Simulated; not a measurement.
Data sheet: Co$_{2}$Li$_{3}$Nb$_{3}$O$_{12}$ (DFT)

Co2Li3Nb3O12:
```xyz
20
Lattice="5.0637 0.0000 0.0000 2.4429 2.0459 -8.4521 2.4961 4.8442 0.0000" Properties=species:S:1:pos:R:3 pbc="T T T"
Co     7.5068     5.4085    -3.4350
Co     5.0234     3.3351    -4.1664
Li     4.9646     3.9974    -7.4209
Li     4.9993     3.6978    -1.2707
Li     2.4244     2.2910    -5.3561
Nb     2.4789     1.7249    -2.0957
Nb     7.3970     5.0973    -6.2759
Nb     4.9135     6.8551    -8.3543
O      4.1223     2.5214    -2.6459
O      9.1365     5.9585    -6.8128
O      6.4988     2.1345    -3.6550
O      6.5236     5.5881    -7.8959
O      3.4221     0.7842    -0.4903
O      3.4503     4.2808    -4.5817
O      1.8265     3.0379    -0.9609
O      4.4100     1.7344    -5.1379
O      5.7746     4.7509    -3.1444
O      3.1097     3.3860    -7.2732
O      3.4386     5.2038    -1.6198
O      5.9910     3.9330    -5.6807
```
The run is spin-polarised; directions of the spins, atom by atom: ↑ ↑ 0 0 0 0 0 0 0 0 0 0 0 0 0 0 0 0 0 0.

Space group P1 (No. 1); conventional cell a = 5.064 Å, b = 5.450 Å, c = 8.903 Å, α = 73.61°, β = 89.66°, γ = 62.74°.

Method: PBE (plane waves, PAW). The cell and atoms are relaxed at this level. Other levels are named where they apply.

**Cell and energy**

```json
{
  "volume_per_atom": "10.37 Å³",
  "density": "4.88 g/cm³",
  "Formation energy from the elements (no fitted shifts)": "-2.08 eV/atom"
}
```

**Electronic structure**

```json
{
 "band_gap": "0.30 eV (indirect)",
 "valence_band_maximum": "at Z (k = 0.000, 0.000, 0.500 in fractions of the reciprocal vectors)",
 "conduction_band_minimum": "at X (k = 0.500, 0.000, 0.000 in fractions of the reciprocal vectors)",
 "smallest_direct_gap_on_the_standard_path": "0.37 eV"
}
```

**Magnetism**

```json
{
 "magnetic_order": "ferromagnetic",
 "net_moment": "0.20 μB per atom"
}
```

**Charges**

```json
{
  "bader_charges": "Co +1.42 to +1.48, Li +0.90, Nb +2.70 to +2.75, O -1.23 to -1.02 e"
}
```

The start of the workflow was typed in or built on a structure type; neither database checked (COD, Materials Project) lists it. Its standing as an ambient phase is unchecked. The cell was relaxed with PBE; whether a distortion lowers the energy is not shown. Spin order of the final state: ferromagnetic, chosen from 2 collinear starts compared on coarse meshes (ties went to the first, and starts can fall back to one state), not a proven ground state. No Hubbard U is applied. The references are the lowest solids computed at this level, not always the standard phases (solids in place of the gases). Spin–orbit coupling is left out wherever it is not named.

Potentials: the later of the program's two PAW sets.
